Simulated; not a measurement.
The relaxed structure here is a generated cell of Hf2Si: the first start was made by a random draw of sites in a space group, and the end was not matched to a known phase here, so it may be hypothetical.

A relaxed structure of Hf₂Si. Space group P6mm (No. 183). All values below come from r2SCAN (plane waves to 500 eV, PAW, scalar-relativistic).

```cif
data_Hf2Si
_chemical_formula_sum 'Hf2 Si1'
_space_group_name_H-M_alt 'P 1'
_space_group_IT_number 1
_cell_length_a 4.72633
_cell_length_b 4.72633
_cell_length_c 2.86860
_cell_angle_alpha 90.000
_cell_angle_beta 90.000
_cell_angle_gamma 120.000
loop_
_space_group_symop_operation_xyz
  'x, y, z'
loop_
_atom_site_label
_atom_site_type_symbol
_atom_site_fract_x
_atom_site_fract_y
_atom_site_fract_z
_atom_site_occupancy
Hf1 Hf 0.66667 0.33333 0.74194 1
Hf2 Hf 0.33333 0.66667 0.74194 1
Si1 Si 0.00000 0.00000 0.37031 1
```

| Quantity | Value |
|---|---|
| Volume per atom | 18.50 Å³ |
| Band gap | zero (metallic) |
| Density of states at the Fermi level | about 0.78 states/eV/atom (0.05 eV Fermi–Dirac broadening, 11×11×16 k-mesh) |
| Shortest distances | Hf–Hf 2.73 Å; Si–Si 2.87 Å; Hf–Si 2.93 Å |
| k-mesh | 11×11×16 |

Band energies at high-symmetry points (eV from the Fermi level; labels of this space group; no spin-orbit coupling), from −5 eV up to 2.8 eV:

```json
[
 {"point": "Γ", "energies": "-3.90 -3.90 -2.99 -0.80 0.50 0.50 0.78"},
 {"point": "M", "energies": "-3.30 -3.28 -1.17 -0.51 -0.10"},
 {"point": "K", "energies": "-0.92 -0.92 -0.70 -0.38 -0.38 2.61"},
 {"point": "A", "energies": "-2.39 -2.39 -1.59 -1.59 0.30 0.30 2.42 2.42"},
 {"point": "L", "energies": "-4.82 -3.99 -2.80 -1.41 -0.17 -0.12 1.12 2.67"},
 {"point": "H", "energies": "-4.96 -3.22 -3.22 -0.49 -0.49 0.37 1.25 2.11 2.11"}
]
```

The calculation was run without spin polarisation, so it doesn't test for magnetism.

The run could not lose the symmetry of its start: the end is stationary, and may be a saddle point rather than a minimum.
